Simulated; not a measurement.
## Equation of state of Hf2CuSb3

A database entry relaxed whole under r2SCAN (P-4m2):

```yaml
crystal:
  lattice:
    - [3.89853, 0.00000, 0.00000]
    - [0.00000, 3.89853, 0.00000]
    - [0.00000, 0.00000, 8.56481]
  atoms:
    - { symbol: Hf, position: [0.00000, 0.50000, 0.73728] }
    - { symbol: Hf, position: [0.50000, 0.00000, 0.26272] }
    - { symbol: Cu, position: [0.00000, 0.00000, 0.00000] }
    - { symbol: Sb, position: [0.50000, 0.50000, 0.00000] }
    - { symbol: Sb, position: [0.00000, 0.50000, 0.37726] }
    - { symbol: Sb, position: [0.50000, 0.00000, 0.62274] }
```

The cell was scaled uniformly, its shape held, and the atoms relaxed at each volume with plane-wave PAW DFT (r2SCAN, 500 eV, 9×9×4 Γ-centred mesh, fermi-dirac occupations of width 0.100 eV; no spin, no spin-orbit coupling). One row is withheld.

```
volume (Å³/atom)  energy over the lowest (meV/atom)  pressure (GPa)
          20.394                               28.4            7.28
          20.828                               12.3            4.61
          21.262                                3.1            2.22
          21.695                                0.0            0.07
          22.129                                2.4           -1.87
          22.563                                  ?               ?
          22.997                               21.8           -5.16
```

Task: Fit the pressures of the other rows to the third-order Birch-Murnaghan form.

Result: With f = [(V₀/V)^(2/3) − 1]/2 and P = 3B₀f(1 + 2f)^(5/2)[1 + 3(B₀′ − 4)f/2], least squares gives V₀ = 21.71 Å³ an atom, B₀ = 101 GPa and B₀′ = 4.4; the rows miss the fit by less than 0.01 GPa. The slope of the energies differs from these pressures by less than 0.05 GPa.

Task: What does the withheld row hold?

Result: The fit gives -3.60 GPa at 22.563 Å³; the run gave -3.60 GPa and 9.9 meV an atom.

Caveats: the shape of the cell was held, so B₀ is an upper bound where the axes differ in stiffness; 0 K, fixed nuclei; the symmetry was kept, and this need not be the phase that is stable at 0 K; one mesh for all volumes; pressure is positive in compression.

Cost: 8 timed runs behind this (inputs of 6 atoms) took 51 to 99 s of wall time each (median 78 s), on 2 threads of AMD EPYC 9R45 (Zen 5). Launch command: `dft run input.yaml --threads 2 --pin off --max-ram 5632MiB --backend cpu --events-out ev --progress --plain --runs-dir out`. The hosts were shared, so the times are rough. The program was a development build.
